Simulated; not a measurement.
Phonons of a relaxed structure of HfN by density-functional perturbation theory (low response-accuracy setting, no LO–TO term) at Γ and zone-boundary points with q components 0 or ½ of the primitive reciprocal vectors. Calculation: PBEsol (plane waves to 420 eV, PAW, scalar-relativistic). Γ-centred k-mesh 14×14×14, Fermi–Dirac smearing 0.05 eV. The values are rounded to 5 cm⁻¹; in metals and narrow-gap cells they move by 10 % and more with mesh and smearing.

```xyz
2
Lattice="0.0000 2.2508 2.2508 2.2508 0.0000 2.2508 2.2508 2.2508 0.0000" Properties=species:S:1:pos:R:3 pbc="T T T"
N      2.2508     2.2508     2.2508
Hf     0.0000     0.0000     0.0000
```

Space group Fm-3m (No. 225), rock salt type.

```tsv
q	wavenumbers (cm⁻¹; i marks imaginary)
Γ	0 (×3), 505 (×3)
L (½, 0, 0)	120 (×2), 140, 505, 530 (×2)
X (½, ½, 0)	145 (×2), 170, 480, 500 (×2)
```

No instability shows at these points (nothing beyond 15i cm⁻¹, the threshold used here). Other wavevectors were not sampled, so this does not prove stability.

The calculation was run without spin polarisation, which suits HfN, a non-magnetic metal. The primitive cell holds an odd number of electrons, but in a metal with partly filled bands that is no sign of magnetism.
